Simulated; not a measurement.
HgO in space group C2/c (No. 15; Hg on 4a, O on 4e), the unnamed program at the PBE level (PAW), all energies at zero smearing, with the estimated change up to a 700 eV cutoff added, with one set of potentials and settings (totals compare only within such a set). Cell of 4 atoms (2 Hg, 2 O): -28758.099 eV.

| element | reference phase | E (eV/atom) |
|---|---|---|
| Hg | P6_3/mmc, 2 atoms in the cell | -13813.4607 |
| O | C2/m, 4 atoms in the cell, spin-polarised | -565.0000 |

Formation energy per atom, worked out: (-28758.099 − 2×(-13813.4607) − 2×(-565.0000))/4 = -0.294 eV/atom (-28 kJ per mol of atoms), at 0 K, without zero-point energy or fitted corrections.

The cell is a constructed one: a structure type filled with these elements; neither database checked (COD, Materials Project) lists it. COD files the formula under space group No. 44, 62, so this cell is another polymorph or a model. Its standing as an ambient phase is unchecked. The cell was relaxed with PBE under the symmetry of its start; its stability against distortions is not shown here. The references are the lowest solids computed at this level, not always the standard phases (solids in place of the gases). Spin–orbit coupling is left out wherever it is not named.

Potentials: the later of the program's two PAW sets.
